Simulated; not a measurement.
Zn3Sb4O6F6: field gradients at two levels of theory

Cell: a measured structure from the Crystallography Open Database (COD), ions relaxed with PBE at fixed cell.

Space group I-43m (No. 217); a = 8.1291 Å.

```csv
site,Wyckoff,site symmetry,x,y,z
Zn,6b,-42.m,0.5000,0.0000,0.0000
Sb,8c,.3m,0.8368,0.1632,0.1632
O,12e,2.mm,0.7488,0.0000,0.0000
F,12d,-4..,0.5000,0.0000,0.2500
```

One atom of each set is listed; the run and its k-mesh use a cell of 19 atoms with edges of 7.04, 7.04, 7.04 Å.

First run. Computed with an electronic-structure code: DFT, PBE, plane waves and PAW, scalar-relativistic, 420 eV cutoff, Γ-centred 4×4×4 k-points, Fermi–Dirac smearing 0.02 eV.

```csv
site,V_zz (10²¹ V/m²),η
Zn,-3.11,0.00
Sb,-36.2,0.00
O,9.54,0.81
F,7.93,0.00
```

Second run. The same atoms and settings, except that the functional is r2SCAN and the cutoff is 500 eV.

Q: What does the second run give?

A: 

```tsv
site	V_zz	η	change of V_zz
Zn	-3.11	0.00	0.00
Sb	-38.2	0.00	-2.04
O	9.86	0.75	+0.32
F	7.55	0.00	-0.38
```

The largest change of V_zz is on Sb, from -36.2 to -38.2. In per cent, |V_zz| changes by 0 on Zn, +6 on Sb, +3 on O, -5 on F (all sites that start above 0.5).

Without spin–orbit coupling (the program notes it for Sb) the gradients can shift by some per cent, and by up to a factor of two, as the program warns.
For the first run: At this cell the PBE pressure is 5 GPa, so with PBE the cell would grow if it were relaxed. With these PAW files V_zz is typically within 2 to 3 % of all-electron values, but misses above 10 % occur on Sb.
For the second run: The largest force is 0.6 eV/Å, so the atoms aren't at the calculated equilibrium and relaxing them would move these values. With these PAW files V_zz is typically within 2 to 3 % of all-electron values, but misses above 10 % occur on Sb, Zn.

Of two timed runs behind this (inputs of 19 atoms), the shorter took 31 s of wall time and the longer 41 s, on one thread of AMD EPYC 9R14 (Zen 4). Launch command: `dft run input.yaml --threads 1 --pin off --max-ram 3072MiB --backend cpu --events-out ev --progress --plain --runs-dir out`. The hosts were shared, and the program was a development build.
